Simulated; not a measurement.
A starting guess for Sc2SiB2:

```xyz
5
Lattice="3.0805 0.0000 0.0000 -1.5403 2.6678 0.0000 0.0000 0.0000 7.9390" Properties=species:S:1:pos:R:3 pbc="T T T"
Sc     0.0000     1.7785     5.5525
Sc     0.0000     1.7785     2.3865
Si     0.0000     0.0000     0.0000
B      0.0000     0.0000     3.9695
B      1.5403     0.8893     3.9695
```

What pressure and largest force component does PBE (plane waves, PAW) find here?

10.0 GPa and 2.64 eV/Å.

Cell and atoms are relaxed under the start's symmetry. What changes?

The volume grows by 3.3 % and the energy changes by -95 meV/atom; space group P-6m2. Structure at the end of this first relaxation, on a coarse k-mesh:
```xyz
5
Lattice="3.1575 0.0000 0.0000 -1.5788 2.7345 0.0000 0.0000 0.0000 7.8033" Properties=species:S:1:pos:R:3 pbc="T T T"
Sc     0.0000     1.8230     5.6223
Sc     0.0000     1.8230     2.1810
Si     0.0000     0.0000     0.0000
B      0.0000     0.0000     3.9016
B      1.5788     0.9115     3.9016
```

The start of the workflow was typed in or built on a structure type; neither database checked (COD, Materials Project) lists it. Whether it is the stable phase at ambient conditions was not checked. The PBE relaxation kept the symmetry of its start; whether a distortion lowers the energy is not shown. The run is not spin-polarised.

Potentials: the earlier of the program's two PAW sets.
